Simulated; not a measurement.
CsGeI3:
```
CELL_PARAMETERS angstrom
      4.21786     2.43518     3.58861
     -4.21786     2.43518     3.58861
      0.00000    -4.87036     3.58861
ATOMIC_POSITIONS crystal
  Cs 0.40544 0.40544 0.40544
  Ge 0.87192 0.87192 0.87192
  I  0.90859 0.90859 0.41729
  I  0.90859 0.41729 0.90859
  I  0.41729 0.90859 0.90859
```

Relaxed with r²SCAN. Special points in fractions of this cell's reciprocal vectors: Γ (0.000, 0.000, 0.000); T (0.500, 0.500, 0.500); H2 (0.526, 0.474, 0.500); H0 (0.500, -0.474, 0.474); L (0.500, 0.000, 0.000); S0 (0.487, -0.487, 0.000); S2 (0.513, 0.000, 0.487); F (0.500, 0.000, 0.500).

List the band energies nearest the valence-band maximum at these points for the unnamed program at the r²SCAN with spin–orbit coupling level (PAW).

In eV from the valence-band maximum; about four levels below and three above (degenerate sets whole), none deeper than 8.9 eV; points with the same levels are listed once.

| k | below | above |
|---|---|---|
| Γ | -1.46 -1.46 -1.45 -1.45 | 3.32 3.32 3.61 3.61 |
| T | -1.10 -1.10 0.00 0.00 | 1.00 1.00 1.36 1.36 |
| H2 | -1.10 -1.10 -0.04 -0.02 | 1.00 1.04 1.38 |
| L | -1.71 -1.71 -1.23 -1.23 | 1.83 1.83 4.17 4.17 |
| S0 | -1.34 -1.34 -0.59 -0.58 | 1.44 1.46 1.76 |
| F | -1.34 -1.34 -0.58 -0.58 | 1.44 1.44 1.76 1.76 |

Space group R3m. The first step of the workflow began from a Materials Project structure, measured or hypothetical; the Crystallography Open Database files this formula in space group No. 160, but the cells were not matched. Whether it is the stable phase at ambient conditions was not checked. Symmetry was held in the r²SCAN relaxation; its stability against distortions is not shown here.

Potentials: the later of the program's two PAW sets.
